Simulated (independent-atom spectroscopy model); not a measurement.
Simulated ion backscattering from a thin film (Rutherford cross sections with L'Ecuyer screening, mean atomic weights, no energy loss or resonances); ideal resolution, and atoms about as light as the ion give no peak. Conditions: 2.3 MeV ⁴He ions, scattering angle 150°.

Question: Which composition gives this spectrum?

```csv
energy (keV),relative intensity
767,2.7
1752,19.9
2063,100.0
```

In this model the signal per atom, relative to the largest, is 0.0136 for the peak at 767, 0.199 for the peak at 1752, 1.00 for the peak at 2063.

A. BaMnN₂
B. Ba₂MnN
C. Ba₈Mn₃N₈
D. Ba₃MnN₃

Answer: A. Assignments: 767 N, 1752 Mn, 2063 Ba. Intensity over signal per atom gives N 2.7/0.0136 ≈ 200, Mn 19.9/0.199 ≈ 100, Ba 100.0/1.00 ≈ 100, in the ratio 2 : 1 : 1.
